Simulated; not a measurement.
Ca₃BiN (anti-perovskite, Pm-3m) at seven volumes, DFT-PBEsol with PAW potentials, scaled uniformly. One row is withheld.

```json
[
 {"V (Å³/atom)": "20.690", "P (GPa)": "6.78", "gap on the k-mesh (eV)": "0.15"},
 {"V (Å³/atom)": "21.372", "P (GPa)": "4.16", "gap on the k-mesh (eV)": "0.21"},
 {"V (Å³/atom)": "22.054", "P (GPa)": "1.92", "gap on the k-mesh (eV)": "0.26"},
 {"V (Å³/atom)": "22.736", "P (GPa)": "0.00", "gap on the k-mesh (eV)": "0.31"},
 {"V (Å³/atom)": "23.418", "P (GPa)": "-1.63", "gap on the k-mesh (eV)": "0.36"},
 {"V (Å³/atom)": "24.100", "P (GPa)": "-3.04", "gap on the k-mesh (eV)": "0.40"},
 {"V (Å³/atom)": "24.782", "P (GPa)": "?", "gap on the k-mesh (eV)": "?"}
]
```

Q: Fit the shown pressures and predict the withheld one.

A: P = (3/2)B₀(x^(7/2) − x^(5/2))[1 + (3/4)(B′ − 4)(x − 1)] with x = (V₀/V)^(2/3). Least squares on the six rows gives V₀ = 22.738 Å³/atom, B₀ = 59.0 GPa, B′ = 4.18. At V = 24.782, x = 0.9442 and P = -4.24 GPa. The run itself gave -4.24 GPa.

Q: Do the same for the gap.

A: A parabola in y = ln(V/V₀) gives E_g = 0.31 + (1.6)y + (-1)y² eV; at y = 0.0861 that is 0.44 eV. The run gave 0.43 eV.

The workflow started from a Materials Project entry (that database holds measured and hypothetical structures alike); the Crystallography Open Database files this formula in space group No. 221, but the cells were not matched. Whether it is the stable phase at ambient conditions was not checked. Symmetry was held in the PBEsol relaxation; its stability against distortions is not shown here. Scalar-relativistic: spin–orbit coupling is off unless named, which matters more the heavier the elements.

Potentials: the later of the program's two PAW sets.
